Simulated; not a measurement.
Li: stiffness from a series of strains

```yaml
crystal:
  lattice:
    - [-1.75000, 1.75000, 1.75000]
    - [1.75000, -1.75000, 1.75000]
    - [1.75000, 1.75000, -1.75000]
  atoms:
    - { symbol: Li, position: [0.00000, 0.00000, 0.00000] }
```

The structure is an experimental refinement, used without relaxation.

Level of theory: DFT, PBEsol, all-electron LAPW, scalar-relativistic.

The runs use a Γ-centred 15×15×15 k mesh, Fermi–Dirac smearing of 0.08 eV, basis error target 0.25 meV/atom, no spin polarisation.

The strain is applied along the Cartesian axes of the cell as listed (γ is the engineering shear, twice εxy = εyz = εzx). Fractional coordinates are held (clamped ions).

σ is the change of stress from the unstrained cell, whose pressure is -0.71 GPa (positive in compression); in σ tension is positive, so slopes are stress–strain coefficients at that pressure. In a metal the k mesh adds noise.

Only quantities that a quadratic follows smoothly over the whole series are listed; rougher ones are left out.

```
      γ  σxy (GPa)
-0.0300      -0.36
-0.0200      -0.23
-0.0100      -0.11
 0.0000       0.00
 0.0200       0.18
 0.0300       0.25
```

Problem. Fit the series and read off the stiffness at zero strain.

Solution. Least-squares fits y = p0 + p1 x + p2 x² to the rows give σxy (GPa): p1 = 10.2, p2 = -60. So C44 (clamped ions) = 10 GPa.

Problem. One run, at γ = 0.0100, is withheld. Predict its row.

Solution. The fits give 0.09; the run gave 0.09.

Time and hardware: 7 timed runs behind this needed 2.3 to 4.5 s of wall time each (median 3.2 s), on one thread of Arm Neoverse V2 or Intel Xeon 6975P-C (Granite Rapids). Launch command: `dft run input.yaml --threads 1 --pin off --max-ram 3072MiB --backend cpu --events-out ev --progress --plain --runs-dir out`. The hosts were shared, and the program was a development build.
